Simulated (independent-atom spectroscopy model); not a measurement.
**X-ray reflectivity of GaAs / Si**

Simulated: specular X-ray reflectivity by Parratt recursion with Névot-Croce roughness and Henke factors; no beam divergence or background; θ is the grazing angle of incidence, not 2θ. Photon energy 8047.8 eV; layers from the top.

| layer | density (g/cm³) | thickness (nm) | roughness of its top (nm) |
| --- | --- | --- | --- |
| GaAs | 4.69 | 1.65 | 0.55 |
| Si | 2.33 | substrate | 0.55 |

(θ (°), log₁₀ R): (0.100, -0.01), (0.150, -0.02), (0.200, -0.04), (0.250, -0.79), (0.300, -1.28), (0.350, -1.60), (0.400, -1.84), (0.450, -2.04), (0.500, -2.20), (0.550, -2.35), (0.600, -2.49), (0.650, -2.61), (0.700, -2.72), (0.750, -2.83), (0.800, -2.94), (0.850, -3.04), (0.900, -3.14), (0.950, -3.24), (1.000, -3.34), (1.050, -3.44), (1.100, -3.53), (1.150, -3.63), (1.200, -3.73), (1.250, -3.82), (1.300, -3.92), (1.350, -4.02), (1.400, -4.13), (1.450, -4.23), (1.500, -4.33), (1.550, -4.44), (1.600, -4.55), (1.650, -4.66), (1.700, -4.77), (1.750, -4.89), (1.800, -5.01), (1.850, -5.13), (1.900, -5.25), (1.950, -5.38), (2.000, -5.51), (2.050, -5.64), (2.100, -5.78), (2.150, -5.92), (2.200, -6.06), (2.250, -6.21), (2.300, -6.36), (2.350, -6.51), (2.400, -6.66), (2.450, -6.81), (2.500, -6.96), (2.550, -7.10), (2.600, -7.23), (2.650, -7.35), (2.700, -7.46), (2.750, -7.56), (2.800, -7.64), (2.850, -7.72), (2.900, -7.78), (2.950, -7.84), (3.000, -7.90), (3.050, -7.96)

The reflectivity stays below one half from 0.25° on. Away from its ends the grid shows no minima deeper than 0.02 in log₁₀ R, and log₁₀ R is -8.0 at 3.05°.
